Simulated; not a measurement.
Is this Al₃W stable against decomposition?

Method: DFT PBE, scalar-relativistic, plane waves, PAW. Settings: cutoff 420 eV, Γ-centred meshes spaced at most about 0.3 Å⁻¹, and about 0.25 Å⁻¹ or finer for metals (2π included), Gaussian smearing. No spin polarisation.

Energies over the elements count from the elements' standard structures at the same level, with no fitted energy shifts.

These are static total energies at zero pressure. Spin–orbit coupling, which can matter for W, is left out.

The competitors are the elements and 4 reference phases of this chemical system (from databases or known types: Al12W, Al2W, Al4W, Al5W), relaxed at the same level; other known phases may be missing.

The candidate was reached from: random cell.

```yaml
crystal:
  lattice:
    - [3.94191, 0.00000, 0.00000]
    - [0.00000, 3.94191, 0.00000]
    - [0.00000, 0.00000, 3.94191]
  atoms:
    - { symbol: Al, position: [0.50000, 0.00000, 0.00000] }
    - { symbol: Al, position: [0.00000, 0.50000, 0.00000] }
    - { symbol: Al, position: [0.00000, 0.00000, 0.50000] }
    - { symbol: W, position: [0.50000, 0.50000, 0.50000] }
```

The lowest competing mixture at this composition:

```json
{"phase": "W", "space group": "-", "source": "element", "share of atoms": "0.1000", "ΔE_f (eV/atom)": "0.000"}
{"phase": "Al5W", "space group": "P6_322 (No. 182)", "source": "Materials Project", "share of atoms": "0.9000", "ΔE_f (eV/atom)": "-0.154"}
```

Q: What are the hull's energy here, the candidate's formation energy and its margin?

A: The hull lies at -0.139 eV/atom, the weighted sum of the last column. The candidate has 0.067 eV/atom, which is 0.21 eV/atom above it. The candidate matches no cell in the subsets of the Crystallography Open Database and the Materials Project at hand. A phase this far over the hull is unlikely to be made. It has the Cu3Au (L1_2) type.
